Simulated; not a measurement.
Given:

Mg3Sb2:
```cif
data_Mg3Sb2
_chemical_formula_sum 'Sb2 Mg3'
_space_group_name_H-M_alt 'P 1'
_space_group_IT_number 1
_cell_length_a 4.56806
_cell_length_b 4.56806
_cell_length_c 7.24331
_cell_angle_alpha 90.000
_cell_angle_beta 90.000
_cell_angle_gamma 120.000
loop_
_space_group_symop_operation_xyz
  'x, y, z'
loop_
_atom_site_label
_atom_site_type_symbol
_atom_site_fract_x
_atom_site_fract_y
_atom_site_fract_z
_atom_site_occupancy
Sb1 Sb 0.33333 0.66667 0.22872 1
Sb2 Sb 0.66667 0.33333 0.77128 1
Mg1 Mg 0.00000 0.00000 0.00000 1
Mg2 Mg 0.33333 0.66667 0.63365 1
Mg3 Mg 0.66667 0.33333 0.36635 1
```

This is the r²SCAN-relaxed structure.

**Question.** All from r²SCAN in a plane-wave PAW code, unless another level is named. Give the formation energy from the elements (no fitted shifts).

**Answer.** -0.49 eV/atom.

**Question.** Give the valence-band maximum.

**Answer.** at Γ.

Space group P-3m1 (La2O3 or Ni2Al3 type). The cell was relaxed with r²SCAN under the symmetry of its start. The references are the lowest solids computed at this level, not always the standard phases. Scalar-relativistic: spin–orbit coupling is off unless named, which matters more the heavier the elements.

Potentials: the later of the program's two PAW sets.
